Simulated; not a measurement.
KNbO3 in space group P4mm (No. 99; Nb on 1b, K on 1a, O on 1b, O on 2c) at seven volumes, plane-wave PAW LDA, shape and atoms relaxed at each. One row is withheld.

```
V (Å³/atom)  P (GPa)
-----------  -------
11.300         22.27
11.672         13.37
12.045             ?
12.418          0.00
12.790         -4.36
13.163         -7.14
13.535         -7.88
```

### Question
Fit the shown pressures and predict the withheld one.

### Answer
P = (3/2)B₀(x^(7/2) − x^(5/2))[1 + (3/4)(B′ − 4)(x − 1)] with x = (V₀/V)^(2/3). Least squares on the six rows gives V₀ = 12.410 Å³/atom, B₀ = 155 GPa, B′ = 10.10. At V = 12.045, x = 1.0201 and P = 5.36 GPa. The run itself gave 5.92 GPa.

This is a known high-temperature phase of the composition, computed here at zero pressure and temperature. Symmetry was held in the LDA relaxation. At this level the phase is dynamically unstable (imaginary phonons). The run is not spin-polarised.

Potentials: the later of the program's two PAW sets.
